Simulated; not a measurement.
A starting guess for Os:

```
CELL_PARAMETERS angstrom
      2.74000     0.00000     0.00000
     -1.37000     2.37291     0.00000
      0.00000     0.00000     4.32646
ATOMIC_POSITIONS crystal
  Os 0.33333 0.66667 0.75000
  Os 0.66667 0.33333 0.25000
```

Problem. What pressure does DFT-r²SCAN+D4 with PAW potentials find here?

Solution. -3.5 GPa.

Problem. Cell and atoms are relaxed under the start's symmetry. What changes?

Solution. The volume shrinks by 0.8 % and the energy changes by -1 meV/atom; space group P6_3/mmc. Structure at the end of this first relaxation, on a 14×14×8 k-mesh:
```
CELL_PARAMETERS angstrom
      2.73448     0.00000     0.00000
     -1.36724     2.36813     0.00000
      0.00000     0.00000     4.30845
ATOMIC_POSITIONS crystal
  Os 0.33333 0.66667 0.75000
  Os 0.66667 0.33333 0.25000
```

Symmetry was held in the r²SCAN+D4 relaxation. The run is not spin-polarised. The pairwise dispersion correction was not fitted to metals. Spin–orbit coupling is left out wherever it is not named.

Potentials: the later of the program's two PAW sets.
